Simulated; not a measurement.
A run. Input:

Input:
```yaml
crystal:
  lattice:
    - [1.9626971957, -3.3987916653, 0.0]
    - [1.9626971957, 3.3987916653, 0.0]
    - [0.0, 0.0, 6.434949159]
  atoms:
    - { symbol: Ca, position: [0.833281349, 0.166718651, 0.25] }
    - { symbol: Ca, position: [0.166718651, 0.833281349, 0.75] }
kpoints:
  mp_grid: { grid: [12, 12, 7] }
  band_path:
    path:
      - [[0.0, 0.0, 0.0], [-0.5, 0.5, 0.0], [-0.3333676431, 0.6666323569, 0.0]]  # Γ-Y-C_0
      - [[0.3333676431, 0.3333676431, 0.0], [0.0, 0.0, 0.0], [0.0, 0.0, 0.5], [0.3333676431, 0.3333676431, 0.5]]  # Σ_0-Γ-Z-A_0
      - [[-0.3333676431, 0.6666323569, 0.5], [-0.5, 0.5, 0.5], [-0.5, 0.5, 0.0]]  # E_0-T-Y
      - [[0.0, 0.0, 0.0], [0.0, 0.5, 0.0], [0.0, 0.5, 0.5], [0.0, 0.0, 0.5], [-0.5, 0.5, 0.5]]  # Γ-S-R-Z-T
    npoints: 10
hamiltonian:
  xc: r2scan
  dispersion: d4
  pseudopotentials: { kind: paw }
scf:
  n_extra_bands: 8
  convergence: { dr2_threshold: 0.0000000001 }
  occupations: { method: gaussian, width: 0.1 }
checkpoint: { write: metal.run }
output:
  forces: true
  stress: true
  eigenvalues: true
  cutoff_correction: 700 eV
  dos:
    e_range: [-15.0, 12.0]
    de: 0.05
    nscf_kmesh: { grid: [18, 18, 10] }
    projected: { site_lists: { cell: [Ca] } }
```

Output (shortened):

```
Pseudopotential: Ca, paw, valence charge 10
Functional definition: r2SCAN
Crystal: 2 atoms, lattice volume = 85.853 Å³
Basis set: ecut = 500 eV, 2177 PW (Γ), exchange–correlation on 120×120×192 points (64 copies of the dense FFT grid, shifted against one another)
Bands: 18, of which v1, the nominal top of the filled ones, is band 10 counted from 1 (9 counted from 0)
Symmetry: 8 space group operations
Space group: Cmcm (ITA 63), of the structure as read, at distance tolerance 4.4e-5 Å
k-points: 172 of 1008
SCF iter   1: F=—  HF=-3643.416666 eV  |F-HF|=—  |Δ(HF+E_count)|=         —  Δρ=4.64e-3  dr2=2.23e-2  dr2_τ=2.20e-3  ethr=1.77e-3  ⟨swp⟩=7.6  Hψ=20316  notcnv=0
preconditioner: auto → Kerker (q_TF=auto, 2.140 Å⁻¹)
SCF iter   2: F=—  HF=-3643.450582 eV  |F-HF|=—  |Δ(HF+E_count)|=   3.39e-2  Δρ=2.54e-3  dr2=8.57e-3  dr2_τ=1.26e-4  ethr=1.12e-4  ⟨swp⟩=2.7  Hψ=6585  notcnv=0  defer=463
SCF iter   3: F=—  HF=-3643.449353 eV  |F-HF|=—  |Δ(HF+E_count)|=   1.23e-3  Δρ=6.94e-4  dr2=9.17e-4  dr2_τ=3.19e-5  ethr=4.29e-5  ⟨swp⟩=3.0  Hψ=4891  notcnv=0  defer=463
SCF iter   4: F=—  HF=-3643.449246 eV  |F-HF|=—  |Δ(HF+E_count)|=   1.07e-4  Δρ=1.27e-4  dr2=7.76e-6  dr2_τ=1.86e-6  ethr=4.59e-6  ⟨swp⟩=3.0  Hψ=4434  notcnv=0  defer=463
SCF iter   5: F=—  HF=-3643.449254 eV  |F-HF|=—  |Δ(HF+E_count)|=   8.45e-6  Δρ=1.86e-5  dr2=2.67e-7  dr2_τ=5.23e-8  ethr=3.88e-8  ⟨swp⟩=2.0  Hψ=4402  notcnv=0  defer=463
SCF iter   6: F=—  HF=-3643.449254 eV  |F-HF|=—  |Δ(HF+E_count)|=   4.34e-9  Δρ=4.14e-6  dr2=1.38e-8  dr2_τ=1.21e-9  ethr=1.34e-9  ⟨swp⟩=2.0  Hψ=4378  notcnv=0  defer=463
SCF iter   7: F=—  HF=-3643.449254 eV  |F-HF|=—  |Δ(HF+E_count)|=   6.22e-9  Δρ=9.35e-7  dr2=9.29e-10  dr2_τ=5.54e-11  ethr=6.92e-11  ⟨swp⟩=2.0  Hψ=2993  notcnv=0  defer=463
SCF iter   8: F=-3643.449254 eV  HF=-3643.449254 eV  |F-HF|=1.55e-11  |Δ(HF+E_count)|=  4.56e-10  Δρ=2.38e-7  dr2=9.97e-11  dr2_τ=8.75e-13  ethr=1.00e-12  ⟨swp⟩=8.8  Hψ=14677  notcnv=0
WARN: dispersion: an atom stands within reach of a switch of its C6 between two reference coordination numbers of its element …
SCF 1 converged in 8 iterations: F = -3643.449254 eV  dr2 = 9.97e-11
NSCF: frozen V_eff on 114 k-points
NSCF: frozen V_eff on 546 k-points
SCF converged after 8 iterations
Free energy (F): -3643.449254 eV
Harris-Foulkes:  -3643.449254 eV  (|F-HF|=1.55e-11)
Internal energy: -3643.438248 eV  (E = F + TS)
E sigma→0 (E₀):  -3643.443751 eV
Entropy (-TS):   -0.011007 eV (-5.503 meV/atom)
Estimated correction to a cutoff of 700 eV: -0.002676 eV
Fermi energy:    4.926383 eV
--- Per-component energies (eV) ---
  E_band       = -370.643430
  E_kinetic    = 549.914569
  E_local      = -1703.316873  (includes V_loc(G=0)·N_el)
  E_nonlocal   = 126.298988
  E_hartree    = 568.961504
  E_xc         = -269.629631
  E_vxc        = -382.315024  (∫ρ·V_xc dr)
  E_paw        = -1727.343966  (= ΣΔE_a)
  E_vpaw       = -122.304222  (= ΣTr[D̂ρ^β])
  E_aug_tail   = -0.000008  (compensation charges beyond the density's cutoff)
  E_vtau       = 23.156097  (kinetic-family band-sum trace: ∫τ·v_τ [+ j·A + Jᵃ·Aᵃ] dr)
  E_ewald      = -1187.771874
  E_disp       = -0.109626  (pairwise vdW)
  E_core_change = -0.441331  (= ΣΔE_core)
  E_smearing   = -0.011007  (= −TS)
  E_closure    = 0.000000  (closes the sum)
  Σ components = -3643.449254   (vs F -3643.449254, Δ=0.00e0)
  [band-id]    e_kinetic+e_local+e_nonlocal+2·e_hartree+e_vxc+e_vpaw+e_augmentation_tail+e_vtau = -370.643465   (vs E_band -370.643430, Δ=-3.51e-5)
--- Forces (eV/Å), atoms counted from 1 ---
  atom   1  Ca     0.00000000    -0.00005633     0.00000000
  atom   2  Ca     0.00000000     0.00005633     0.00000000
  max |Σ_I F_I| component: 0.00e0 eV/Å
--- Stress (GPa, compression-positive) ---
       -0.000591       0.000000       0.000000
        0.000000       0.000846       0.000000
        0.000000       0.000000      -0.000733
  P = ⅓ Tr σ = -0.0002 GPa (-0.002 kbar)
--- Band table (eV; the first three rows and the last of 172) ---
  k-point 0: bands = ["-38.9667", "-38.9537", "-19.1234", "-19.0138", "-19.0137", "-18.9954", "-18.9954", "-18.9875", "0.5904", "3.8941", "4.5318", "7.4958", "7.5071", "7.5092", "7.8386", "7.8396", "8.2536", "8.2550"]
  k-point 1: bands = ["-38.9661", "-38.9543", "-19.1167", "-19.0129", "-19.0128", "-18.9963", "-18.9963", "-18.9943", "0.6810", "3.3698", "5.0172", "7.4026", "7.4816", "7.4835", "7.7868", "7.7878", "8.3464", "8.3479"]
  k-point 2: bands = ["-38.9643", "-38.9561", "-19.0982", "-19.0135", "-19.0103", "-19.0103", "-18.9988", "-18.9988", "0.9486", "2.6370", "5.6534", "7.1363", "7.4511", "7.4527", "7.6679", "7.6690", "8.5650", "8.5664"]
  k-point 171: bands = ["-38.9517", "-38.9507", "-19.1278", "-19.1224", "-19.0332", "-19.0301", "-19.0264", "-19.0210", "4.1919", "4.2583", "4.8973", "4.9983", "6.4725", "6.6939", "7.9225", "8.2943", "9.2595", "9.3268"]
```

Cost: roughly 80 core-seconds on shared cores.

Space group P6_3/mmc (hcp (Mg type)). The workflow started from a Materials Project entry (that database holds measured and hypothetical structures alike); the Crystallography Open Database files this formula in space group No. 194, but the cells were not matched. It is not the phase usual at ambient conditions (space group No. 225). Symmetry was held in the r²SCAN+D4 relaxation; its stability against distortions is not shown here. The pairwise dispersion correction was not fitted to metals. Point labels and valley counts follow the cell and symmetry of the run, lower than the named group.

Potentials: the later of the program's two PAW sets.

The program is a plane-wave DFT code.
